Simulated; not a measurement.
TiO2:
Space group P2₁/c (No. 14); a = 4.8040 Å, b = 4.8661 Å, c = 5.0407 Å, α = γ = 90.00°, β = 99.88°

| atom | site | symmetry | x | y | z |
|---|---|---|---|---|---|
| Ti | 4e | 1 | 0.2770 | 0.0545 | 0.2145 |
| O | 4e | 1 | 0.5537 | 0.2580 | 0.0366 |
| O | 4e | 1 | 0.0635 | 0.3223 | 0.3522 |

Relaxed at zero pressure with r²SCAN in a plane-wave PAW code.

Task: The volume is lowered by 9 % and shape and atoms relax at that volume. What pressure results, and how do the axes share the change?

Result: 19.7 GPa; a -3.9 %, b -0.4 %, c -5.3 %; the energy rises by 51 meV/atom.

Task: The gap sampled on the k-mesh is 2.70 eV before. And after?

Result: 2.72 eV.

Task: Give the new structure.

Result: 
Space group P2₁/c (No. 14); a = 4.617 Å, b = 4.848 Å, c = 4.774 Å, α = γ = 90.00°, β = 98.61°

| atom | site | symmetry | x | y | z |
|---|---|---|---|---|---|
| Ti | 4e | 1 | 0.2789 | 0.0466 | 0.2110 |
| O | 4e | 1 | 0.5637 | 0.2631 | 0.0130 |
| O | 4e | 1 | 0.0828 | 0.3665 | 0.3101 |

The phase is kept; no other phase was compared at this pressure.

Space group P2_1/c. The first step of the workflow began from a Materials Project structure, measured or hypothetical; the Crystallography Open Database files this formula in space group No. 14, but the cells were not matched. It is not the phase usual at ambient conditions (space group No. 61, 136, 141). The cell was relaxed with r²SCAN under the symmetry of its start; its stability against distortions is not shown here. No spin polarisation was allowed.

Potentials: the later of the program's two PAW sets.
